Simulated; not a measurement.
CsCl-type AcBi

Level of theory: DFT, PBEsol, scalar-relativistic, no spin polarisation; plane waves to 600 eV with PAW datasets, 8×8×8 k-mesh, Gaussian smearing of 0.05 eV. The datasets are the program's generated set soft_2.

```
Ac Bi
1.0
     4.11430    0.00000    0.00000
     0.00000    4.11430    0.00000
     0.00000    0.00000    4.11430
Ac Bi
1 1
Direct
  0.00000 0.00000 0.00000
  0.50000 0.50000 0.50000
```

The structure was built from a prototype; whether the compound forms in it isn't claimed.

The cell above was scaled in volume, its shape and atoms being fixed by the lattice's symmetry. Energies are counted from the cell above.

Cell and atoms are those of this level's equilibrium.

```
V (Å³/atom)  ΔE (meV/atom)  P (GPa)
      33.43            9.6      2.3
      34.13            2.3      1.1
      34.82            0.0      0.0
      35.52            2.2     -1.0
      36.22            8.4     -1.9
```

Q: What do the points give for the equilibrium volume, the bulk modulus and its pressure derivative (third-order Birch–Murnaghan)?

A: V0 = 34.82 Å³/atom, B0 = 51 GPa, B0′ = 4.6.

B0·V0 = 51.4 GPa × 34.82 Å³ = 11.17 eV/atom sets the scale: near the minimum ΔE ≈ ½ B0 V0 x², with x = V/V0 − 1, and a pressure of 0.5 GPa squeezes the volume by about 1 %. At the ends of the curve: x = −4.0 % predicts 8.9 meV/atom and the run gives 9.6; x = +4.0 % predicts 9.0 meV/atom and the run gives 8.4. The curve is steeper than the parabola on the compressed side and flatter on the expanded side: the bulk modulus rises with pressure.

These numbers lack spin–orbit coupling. The run is a metal.

Timing: 5 of the runs behind this (PBEsol single point; inputs of 2 atoms) took 3.6 to 11 s of wall time each (median 3.9 s), on 4 threads (processor not recorded). The program was a development build.
